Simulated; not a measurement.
## Rb3In under strains and displacements

Method: DFT PBEsol, scalar-relativistic, plane waves, PAW.

Plane waves to 420 eV, a k mesh through Γ of 8×8×8 on the computed 4-atom cell and Gaussian smearing (0.10 eV); no spin polarisation.

Reference cell:

```xyz
4
Lattice="6.1890 0.0000 0.0000 0.0000 6.1890 0.0000 0.0000 0.0000 6.1890" Properties=species:S:1:pos:R:3 pbc="T T T"
Rb    0.0000    3.0945    3.0945
Rb    3.0945    0.0000    3.0945
Rb    3.0945    3.0945    0.0000
In    0.0000    0.0000    0.0000
```

Each variant moves atoms of this cell by the vectors given, if any (Å), and then applies a symmetric strain (tensor components, Cartesian axes). The reference cell isn't relaxed at this level. Energies are per atom at zero smearing, counted from the lowest variant. Pressure is positive in compression.

1. strain (xx yy zz yz xz xy, %) 0.16 0.16 0.16 0.00 0.00 0.00
2. strain (xx yy zz yz xz xy, %) -0.16 -0.16 -0.16 0.00 0.00 0.00
3. strain (xx yy zz yz xz xy, %) 1.22 1.22 1.22 0.00 0.00 0.00
4. strain (xx yy zz yz xz xy, %) -3.14 -3.14 -3.14 0.00 0.00 0.00

| variant | ΔE (meV/atom) | P (GPa) | space group |
| --- | --- | --- | --- |
| 1 | 6.1 | -0.40 | Pm-3m |
| 2 | 4.8 | -0.36 | Pm-3m |
| 3 | 11.6 | -0.51 | Pm-3m |
| 4 | 0.0 | 0.10 | Pm-3m |

Timing: 4 timed runs behind this (PBEsol single point; inputs of 4 atoms) needed 21 to 27 s of wall time each, on one thread (processor not recorded). Launch command: `dft run input.yaml --threads 1 --pin off --max-ram 1331MiB --backend cpu --events-out ev --progress --plain --runs-dir out`. The program was a development build.
